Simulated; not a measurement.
AlIr:
```yaml
crystal:
  lattice:
    - [0.00000, 2.49955, 2.49955]
    - [2.49955, 0.00000, 2.49955]
    - [2.49955, 2.49955, 0.00000]
  atoms:
    - { symbol: Ir, position: [0.00000, 0.00000, 0.00000] }
    - { symbol: Al, position: [0.50000, 0.50000, 0.50000] }
```

Relaxed with PBEsol. Special points in fractions of this cell's reciprocal vectors: Γ (0.000, 0.000, 0.000); X (0.500, 0.000, 0.500); U (0.625, 0.250, 0.625); K (0.375, 0.375, 0.750); L (0.500, 0.500, 0.500); W (0.500, 0.250, 0.750).

Problem. List the band energies nearest the Fermi level at these points for plane-wave PAW PBEsol.

Solution. In eV from the Fermi level; about four levels below and three above (degenerate sets whole), none deeper than 8.9 eV; … stands for higher levels left out; points with the same levels are listed once.

```tsv
k	below	above
Γ	-2.49 -2.49 -2.49 -2.21 -2.21	…
X	-2.66 -1.44 -0.28 -0.28	0.47 …
U	-3.19 -2.33 -0.82 -0.58	1.06 1.94 …
L	-3.32 -3.32 -0.73 -0.73	0.35 7.28 …
W	-3.53 -3.53 -3.16 -0.28 -0.25	1.33 1.33 …
```

Space group Fm-3m (rock salt). The start of the workflow was typed in or built on a structure type; neither database checked (COD, Materials Project) lists it. Its standing as an ambient phase is unchecked. Symmetry was held in the PBEsol relaxation. At this level the phase is mechanically unstable. The run is not spin-polarised. Scalar-relativistic: spin–orbit coupling is off unless named, which matters more the heavier the elements.

Potentials: the earlier of the program's two PAW sets. The files were generated under PBE; for other functionals the program regenerates the frozen cores, and for LDA and PBEsol the local potential too.
